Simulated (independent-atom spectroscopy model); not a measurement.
# X-ray reflectivity of Pt / BaTiO₃ / Hf / Ru / SrTiO₃

Calculated: specular X-ray reflectivity by Parratt recursion with Névot-Croce roughness and Henke factors; no beam divergence or background; θ is the grazing angle of incidence, not 2θ. Photon energy 8047.8 eV; layers from the top.

```tsv
layer	density (g/cm³)	thickness (nm)	roughness of its top (nm)
Pt	20	2.08	0.69
BaTiO₃	5.82	2.73	0.62
Hf	13.09	21	0.1
Ru	11.22	8.68	0.6
SrTiO₃	5.12	substrate	0.37
```

```
θ (°)  log₁₀ R
 0.08    -0.02
 0.11    -0.02
 0.14    -0.03
 0.17    -0.04
  0.2    -0.04
 0.23    -0.05
 0.26    -0.06
 0.29    -0.08
 0.32    -0.09
 0.35    -0.11
 0.38    -0.15
 0.41    -0.22
 0.44    -0.41
 0.47    -1.00
  0.5    -1.44
 0.53    -1.20
 0.56    -1.35
 0.59    -1.35
 0.62    -1.13
 0.65    -1.34
 0.68    -1.34
 0.71    -1.18
 0.74    -1.31
 0.77    -1.48
  0.8    -1.35
 0.83    -1.33
 0.86    -1.53
 0.89    -1.63
 0.92    -1.52
 0.95    -1.56
 0.98    -1.78
 1.01    -1.89
 1.04    -1.80
 1.07    -1.85
  1.1    -2.10
 1.13    -2.26
 1.16    -2.16
 1.19    -2.21
 1.22    -2.50
 1.25    -2.76
 1.28    -2.62
 1.31    -2.64
 1.34    -2.98
 1.37    -3.49
  1.4    -3.22
 1.43    -3.15
 1.46    -3.57
 1.49    -4.56
 1.52    -3.71
 1.55    -3.60
```

The reflectivity stays below one half from 0.44° on. Away from its ends the grid shows 10 minima deeper than 0.02 in log₁₀ R, and log₁₀ R is -3.6 at 1.55°.
